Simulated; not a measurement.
Relaxed-ion elastic tensor of BeS (zinc blende, F-43m) in GPa (Voigt order), plane-wave PAW LDA; density 2.47 g/cm³, 13.79 Å³ per atom.

```
 168  68.9  68.9   0.0   0.0   0.0
68.9   168  68.9   0.0   0.0   0.0
68.9  68.9   168   0.0   0.0   0.0
 0.0   0.0   0.0  87.0   0.0   0.0
 0.0   0.0   0.0   0.0  87.0   0.0
 0.0   0.0   0.0   0.0   0.0  87.0
```

**Question.** Is the crystal mechanically stable?

**Answer.** Yes: the smallest eigenvalue of C is 87.0 GPa.

**Question.** Work out the Voigt, Reuss and Hill averages.

**Answer.** K_V = 102, K_R = 102, K_H = 102; G_V = 72.1, G_R = 67.0, G_H = 69.5 GPa.

**Question.** Give Young's modulus, Poisson's ratio, Pugh's ratio and the universal anisotropy index.

**Answer.** E = 9KG/(3K + G) = 170 GPa; ν = 0.22; K/G = 1.47 (brittle by the Pugh limit of 1.75); A_U = 5G_V/G_R + K_V/K_R − 6 = 0.38.

**Question.** Estimate the sound speeds and the Debye temperature.

**Answer.** v_l = √((K + 4G/3)/ρ) = 8880 m/s, v_t = √(G/ρ) = 5300 m/s, mean 5870 m/s; Θ = (h/k)(3n/4πV)^(1/3) v_m = 729 K.

**Question.** Give the Zener ratio and Young's modulus along [100], [110] and [111].

**Answer.** A = 2C44/(C11 − C12) = 1.75; 1/E = S11 − 2(S11 − S12 − S44/2)Γ with Γ = 0, 1/4, 1/3 gives 128, 177, 203 GPa.

**Question.** Solve the Christoffel equation for the three sound speeds along [100], [110], [111].

**Answer.** Eigenvalues of C_ijkl n_j n_l equal ρv² (piezoelectric stiffening left out). In km/s, slowest first: [100] 5.93, 5.93, 8.25; [110] 4.49, 5.93, 9.12; [111] 5.02, 5.02, 9.39.

Symmetry was held in the LDA relaxation.

Potentials: the earlier of the program's two PAW sets. The files were generated under PBE; for other functionals the program regenerates the frozen cores, and for LDA and PBEsol the local potential too.
